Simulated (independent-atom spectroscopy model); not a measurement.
Simulated ion backscattering from a thin film (Rutherford cross sections with L'Ecuyer screening, mean atomic weights, no energy loss or resonances); ideal resolution, and atoms about as light as the ion give no peak. Conditions: 2.3 MeV ⁴He ions, scattering angle 150°.

Question: Which composition gives this spectrum?

```
energy (keV)  relative intensity
         194                0.47
         885                 3.7
        1035                20.8
        1759               100.0
```

In this model the signal per atom, relative to the largest, is 0.00656 for the peak at 194, 0.0856 for the peak at 885, 0.112 for the peak at 1035, 1.00 for the peak at 1759.

A. Li₂FeOF₃
B. Li₈FeO₅F
C. Li₅Fe₇O₃F₁₃
D. Li₃Fe₈O₃F₁₃

Answer: C. Assignments: 194 Li, 885 O, 1035 F, 1759 Fe. Intensity over signal per atom gives Li 0.47/0.00656 ≈ 71, O 3.7/0.0856 ≈ 43, F 20.8/0.112 ≈ 190, Fe 100.0/1.00 ≈ 100, in the ratio 5 : 3 : 13 : 7.
